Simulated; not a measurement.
La:
```xyz
1
Lattice="0.0000 2.6390 2.6390 2.6390 0.0000 2.6390 2.6390 2.6390 0.0000" Properties=species:S:1:pos:R:3 pbc="T T T"
La     0.0000     0.0000     0.0000
```

This is the r²SCAN-relaxed structure.

Task: All from r²SCAN in a plane-wave PAW code, unless another level is named. Give the Debye temperature from the elastic constants.

Result: 137 K.

Task: And the elastic constants (relaxed ions, GPa)?

Result: C11 = 32.0, C12 = 18.1, C44 = 17.1.

Space group Fm-3m (fcc (Cu type)). This is a known high-temperature phase of the composition, computed here at zero pressure and temperature. Symmetry was held in the r²SCAN relaxation; its stability against distortions is not shown here. As this level gives no gap, shear constants depend on the k-mesh and smearing (Fermi–Dirac, 0.1 eV here). Spin–orbit coupling is left out wherever it is not named.

Potentials: the later of the program's two PAW sets.
